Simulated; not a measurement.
AgBr (rock salt, space group No. 225) under volume change, plane-wave PAW PBE, scaled uniformly.

| V (Å³/atom) | E − E(relaxed) (meV/atom) | P (GPa) | gap on the k-mesh (eV) |
|---|---|---|---|
| 22.667 | 29.8 | 4.71 | 0.67 |
| 23.414 | 12.4 | 2.83 | 0.67 |
| 24.161 | 2.9 | 1.28 | 0.68 |
| 24.908 | 0.0 | 0.00 | 0.69 |
| 25.656 | 2.5 | -1.06 | 0.70 |
| 26.403 | 9.6 | -1.93 | 0.72 |
| 27.150 | 20.3 | -2.65 | 0.74 |

Q: What does a third-order Birch–Murnaghan fit give for V₀, B₀ and B′?

A: V₀ = 24.91 Å³/atom, B₀ = 38.7 GPa, B′ = 5.4.

Q: How does the gap respond to pressure near equilibrium?

A: dE_g/d ln V ≈ 0.4 eV, so dE_g/dP = −(dE_g/d ln V)/B₀ ≈ -10 meV/GPa (for the gap sampled on this mesh).

Space group Fm-3m (rock salt). The PBE relaxation kept the symmetry of its start; phonons on a q-mesh show no instability. No spin polarisation was allowed. Spin–orbit coupling is left out wherever it is not named.

Potentials: the later of the program's two PAW sets.
